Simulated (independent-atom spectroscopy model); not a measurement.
Calculated thin-foil intensities (RBEB ionisation, xraylib yields and rates) for an ideal detector. Only a fixed set of main lines is modelled (Kα, Kβ; from Sc Lℓ, Lη, Lα, Lβ1-4,6,15, Lγ1-3; from Gd Mα and Mβ, which are rough), and Siegbahn partners within 80 eV are merged at their weighted mean. Lines under 0.5 % are left out. Conditions: 200 keV beam, spectrum up to 20 keV.

**Question.** Every element of the compound shows at least one peak. Which elements are present, and in what ratio?

| energy (keV) | relative intensity |
| --- | --- |
| 0.743 | 6.9 |
| 0.760 | 1.8 |
| 0.851 | 93.4 |
| 0.868 | 25.7 |
| 0.884 | 1.9 |
| 0.907 | 0.67 |
| 0.940 | 5.0 |
| 1.012 | 33.5 |
| 1.035 | 13.1 |
| 1.107 | 1.7 |
| 7.472 | 100.0 |
| 8.265 | 13.6 |
| 8.631 | 31.4 |
| 9.572 | 4.3 |

In this model the signal per atom, relative to the largest, is 0.994 for the peak at 7.472, 1.00 for the peak at 1.012.

**Answer.** ZnNi₃. Assignments: 0.743 Ni Lℓ, 0.760 Ni Lη, 0.851 Ni Lα1,2, 0.868 Ni Lβ1, 0.884 Zn Lℓ, 0.907 Zn Lη, 0.940 Ni Lβ3,4, 1.012 Zn Lα1,2, 1.035 Zn Lβ1, 1.107 Zn Lβ3,4, 7.472 Ni Kα1,2, 8.265 Ni Kβ1,3, 8.631 Zn Kα1,2, 9.572 Zn Kβ1,3. Intensity over signal per atom gives Ni 100.0/0.994 ≈ 100, Zn 33.5/1.00 ≈ 34, in the ratio 3 : 1.
